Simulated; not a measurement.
## Relaxation: YbAg

Launch command:

```bash
dft run input.yaml --threads 2 --pin off --max-ram 4096MiB --backend cpu --events-out ev --progress --plain --runs-dir out
```

input.yaml:

```yaml
crystal:
  lattice:
    - [7.277624, 0.055507, -0.112138]
    - [0.034153, 4.54566, -0.014551]
    - [-0.089104, -0.018791, 5.892987]
  atoms:
    - { symbol: Ag, position: [0.064167, 0.233405, 0.602366] }
    - { symbol: Ag, position: [0.475914, 0.746486, 0.093792] }
    - { symbol: Ag, position: [0.508041, 0.253048, 0.865356] }
    - { symbol: Ag, position: [0.943571, 0.782124, 0.410745] }
    - { symbol: Yb, position: [0.170673, 0.228546, 0.134605] }
    - { symbol: Yb, position: [0.334563, 0.750617, 0.638948] }
    - { symbol: Yb, position: [0.666463, 0.257729, 0.358936] }
    - { symbol: Yb, position: [0.857628, 0.73879, 0.83433] }
kpoints:
  mp_grid: { grid: [3, 4, 3], shift: [0.5, 0.5, 0.5] }
magnetization:
  spin_polarized: true
scf:
  occupations: { method: fermi_dirac }
  lower_state_search: "off"
hamiltonian:
  pseudopotentials: { kind: paw }
  xc: pbe
basis:
  ecutwfc: 420
  fft_grid_basis: typed
relax:
  max_steps: 40
  cell: { p_target: 0.0 }
output:
  forces: true
  stress: true
  eigenvalues: true
  bader: false
  populations: true
  elf: true
  write_potential: true
  volumetric_format: npy
  dos:
    e_range: [-12, 8]
    de: 0.05
    projected: { site_lists: { Ag: [Ag], Yb: [Yb] } }
  write_density: true
checkpoint:
  read: saved_state
```

Origin of the cell: a strained cell with displaced atoms, so it need not be a known compound.

The smearing width isn't typed, so it takes its default of 0.1 eV.

The saved state is a converged single point of the same cell.

Output (shortened):

```
SCF iter   1: F=—  HF=-85543.663851 eV  Δρ=1.31e-3  dr2=1.22e-2  dr2_m=0.00e0  M=0.000 μB ∫|m|=0.000 μB
SCF iter   2: F=—  HF=-85543.673396 eV  Δρ=5.67e-3  dr2=2.71e-1  dr2_m=0.00e0  M=0.000 μB ∫|m|=0.000 μB  recentre
SCF iter   3: F=—  HF=-85543.664363 eV  Δρ=1.11e-3  dr2=9.32e-3  dr2_m=0.00e0  M=0.000 μB ∫|m|=0.000 μB
SCF iter   4: F=—  HF=-85543.664923 eV  Δρ=6.73e-4  dr2=2.62e-3  dr2_m=0.00e0  M=0.000 μB ∫|m|=0.000 μB
SCF iter   5: F=—  HF=-85543.665181 eV  Δρ=5.16e-4  dr2=1.18e-3  dr2_m=0.00e0  M=0.000 μB ∫|m|=0.000 μB
SCF iter   6: F=—  HF=-85543.665588 eV  Δρ=4.27e-4  dr2=7.70e-4  dr2_m=0.00e0  M=0.000 μB ∫|m|=0.000 μB
[… 10 lines left out …]
SCF iter  17: F=—  HF=-85543.666633 eV  Δρ=1.68e-5  dr2=2.93e-6  dr2_m=0.00e0  M=0.000 μB ∫|m|=0.000 μB
SCF iter  18: F=—  HF=-85543.666633 eV  Δρ=9.97e-6  dr2=7.61e-7  dr2_m=0.00e0  M=0.000 μB ∫|m|=0.000 μB
SCF iter  19: F=—  HF=-85543.666633 eV  Δρ=1.33e-5  dr2=1.40e-6  dr2_m=0.00e0  M=0.000 μB ∫|m|=0.000 μB
SCF iter  20: F=—  HF=-85543.666633 eV  Δρ=3.53e-6  dr2=1.08e-7  dr2_m=0.00e0  M=0.000 μB ∫|m|=0.000 μB
SCF iter  21: F=—  HF=-85543.666633 eV  Δρ=5.53e-6  dr2=2.95e-7  dr2_m=0.00e0  M=0.000 μB ∫|m|=0.000 μB  recentre
SCF iter  22: F=-85543.666633 eV  HF=-85543.666633 eV  Δρ=2.04e-6  dr2=3.37e-8  dr2_m=0.00e0  M=0.000 μB ∫|m|=0.000 μB
relax step   1: F+E_penalty+E_count = -85543.666633 eV  Δ(F+E_penalty+E_count) = +0.000e0 eV  max|allowed force component| = 2.834e0 eV/Å  Δτ_max = 0.0000 Å  P = +7.191 GPa  Ω = 194.891 Å³  ( […]
relax step   2: F+E_penalty+E_count = -85544.892185 eV  Δ(F+E_penalty+E_count) = -1.226e0 eV  max|allowed force component| = 7.779e-1 eV/Å  Δτ_max = 0.1943 Å  P = +0.967 GPa  Ω = 207.336 Å³ […]
relax step   3: F+E_penalty+E_count = -85545.117926 eV  Δ(F+E_penalty+E_count) = -2.257e-1 eV  max|allowed force component| = 1.855e-1 eV/Å  Δτ_max = 0.2000 Å  P = +0.449 GPa  Ω = 208.149 Å³ […]
relax step   4: F+E_penalty+E_count = -85545.141114 eV  Δ(F+E_penalty+E_count) = -2.319e-2 eV  max|allowed force component| = 4.757e-2 eV/Å  Δτ_max = 0.0658 Å  P = -0.262 GPa  Ω = 211.928 Å³ […]
relax step   5: F+E_penalty+E_count = -85545.146203 eV  Δ(F+E_penalty+E_count) = -5.089e-3 eV  max|allowed force component| = 4.157e-3 eV/Å  Δτ_max = 0.0102 Å  P = +0.032 GPa  Ω = 210.386 Å³ […]
relax step   6: F+E_penalty+E_count = -85545.151057 eV  Δ(F+E_penalty+E_count) = -4.854e-3 eV  max|allowed force component| = 4.132e-3 eV/Å  Δτ_max = 0.0000 Å  P = +0.037 GPa  Ω = 210.386 Å³  stress off target by 5.17e-2 GPa […]
relax step   7: F+E_penalty+E_count = -85545.151062 eV  Δ(F+E_penalty+E_count) = -5.267e-6 eV  max|allowed force component| = 8.823e-4 eV/Å  Δτ_max = 0.0018 Å  P = -0.005 GPa  Ω = 210.578 Å³ […]
relax step   8: F+E_penalty+E_count = -85545.151107 eV  Δ(F+E_penalty+E_count) = -4.460e-5 eV  max|allowed force component| = 8.827e-4 eV/Å  Δτ_max = 0.0000 Å  P = -0.005 GPa  Ω = 210.578 Å³  stress off target by 7.40e-3 GPa […]
SCF 8 converged in 8 iterations: F = -85545.151107 eV  dr2 = 2.22e-11
basis re-selected at this cell: Δ(F+E_penalty+E_count) = -4.460e-5 eV, ΔP = +0.000 GPa vs the last step (what re-selecting the basis moved, of the pressure what is left beyond the Pulay corre […]
SCF converged after 8 iterations
Magnetization: 0.0000 μB (86.0000 up, 86.0000 down)
Absolute magnetization: 0.0000 μB (∫|ρ↑−ρ↓|)
Spin contamination: 0.0000 ħ² per cell (⟨S²⟩ above its minimum at these occupations)
Per-site moments (μB) at R_I (Å): [(0.0, 1.184334), (0.0, 1.184347), (0.0, 1.184347), (0.0, 1.184334), (0.0, 1.291246), (0.0, 1.291248), (0.0, 1.291245), (0.0, 1.291245)]
Free energy (F): -85545.151107 eV
Harris-Foulkes:  -85545.151107 eV  (|F-HF|=1.75e-10)
Internal energy: -85544.752524 eV  (E = F + TS)
E sigma→0 (E₀):  -85544.951815 eV
Entropy (-TS):   -0.398583 eV (-49.823 meV/atom)
Fermi energy:    12.970804 eV
--- Per-component energies (eV) ---
  E_band       = -1098.548520
  E_kinetic    = 3526.685368
  E_local      = -34681.401139  (includes V_loc(G=0)·N_el)
  E_nonlocal   = 2507.984089
  E_hartree    = 15235.851626
  E_xc         = -1395.127210
  E_vxc        = -1755.968237  (∫ρ·V_xc dr)
  E_paw        = -45015.875690  (= ΣΔE_a)
  E_vpaw       = -1167.553573  (= ΣTr[D̂ρ^β])
  E_aug_tail   = 0.001252  (compensation charges beyond the density's cutoff)
  E_ewald      = -25722.870820
  E_smearing   = -0.398583  (= −TS)
  Σ components = -85545.151107   (vs F -85545.151107, Δ=0.00e0)
--- Forces (eV/Å), atoms counted from 1 ---
  atom   1  Ag    -0.000873     0.000054    -0.000211
  atom   2  Ag     0.000561    -0.000020    -0.000350
  atom   3  Ag    -0.000538     0.000006     0.000356
  atom   4  Ag     0.000883    -0.000063     0.000211
  atom   5  Yb    -0.000146     0.000012     0.000402
  atom   6  Yb    -0.000526     0.000002     0.000366
  atom   7  Yb     0.000498     0.000031    -0.000450
  atom   8  Yb     0.000142    -0.000022    -0.000324
  max |Σ_I F_I| component: 8.99e-8 eV/Å
--- Stress (GPa, compression-positive) ---
       -0.004876      -0.000057       0.001287
       -0.000057      -0.007393       0.000067
        0.001287       0.000067      -0.002713
  P = ⅓ Tr σ = -0.0050 GPa (-0.050 kbar)
--- Relaxed structure (6 steps of the walk, 6 accepted, 2 SCFs on fresh bases) ---
  F+E_penalty+E_count = -85545.151107 eV   max|allowed force component| = 8.827e-4 eV/Å   (the final SCF, on the basis selected at the relaxed cell)
  cell:  # Å, volume = 210.5779 Å³
    - [7.769645, -0.001907, 0.000788]
    - [0.001108, 4.478283, -0.000324]
    - [-0.001235, 0.000428, 6.052016]
  atoms:
    - { symbol: Ag, position: [0.042119, 0.248841, 0.631936] }
    - { symbol: Ag, position: [0.463163, 0.748844, 0.131944] }
    - { symbol: Ag, position: [0.542092, 0.248843, 0.852829] }
    - { symbol: Ag, position: [0.963136, 0.748845, 0.352830] }
    - { symbol: Yb, position: [0.181677, 0.248843, 0.124761] }
    - { symbol: Yb, position: [0.323604, 0.748842, 0.624743] }
    - { symbol: Yb, position: [0.681651, 0.248842, 0.360031] }
    - { symbol: Yb, position: [0.823577, 0.748844, 0.860004] }
--- Löwdin populations: 8 sites ---
  site symbol       q [e]    m [muB]
     0     Ag     18.6049     0.0000
     1     Ag     18.6049     0.0000
     2     Ag     18.6049     0.0000
     3     Ag     18.6049     0.0000
     4     Yb     24.2554     0.0000
     5     Yb     24.2556     0.0000
     6     Yb     24.2556     0.0000
     7     Yb     24.2554     0.0000
  spilling = 0.003246 (of n_electrons = 172.000000)
```

Before:

Space group P1 (No. 1); the run's cell has a = 7.279 Å, b = 4.546 Å, c = 5.894 Å, α = 90.37°, β = 91.75°, γ = 89.13°. Shortest distances: Ag–Ag 2.49 Å, Ag–Yb 2.60 Å.

After:

Space group Pnma (No. 62); the run's cell has a = 7.770 Å, b = 4.478 Å, c = 6.052 Å, α = 90.00°, β = 90.01°, γ = 90.00°. Shortest distances: Ag–Ag 2.87 Å, Ag–Yb 3.13 Å.

| Quantity | Value |
| --- | --- |
| Free energy lowered by | 185.6 meV/atom |
| Volume change | 8.05 % |
| Final pressure | 0.00 GPa |
| Relaxation steps listed | 8 |
| Formation energy (elements under the same functional, gases as molecules, uncorrected) | -0.331 eV/atom |
| Gap on the mesh | none (metal) |

Caveats: f shells without a U or exact exchange are poorly placed; no spin-orbit coupling, though heavy elements are present; spin is on but no moment was typed; the k mesh is coarse if the cell is a metal.

It ran for 5.6 min on 2 threads of Intel(R) Xeon(R) Platinum 8259CL CPU @ 2.50GHz (Skylake/Cascade Lake), with other jobs on the host, peak memory 0.93 GiB, from a saved density.
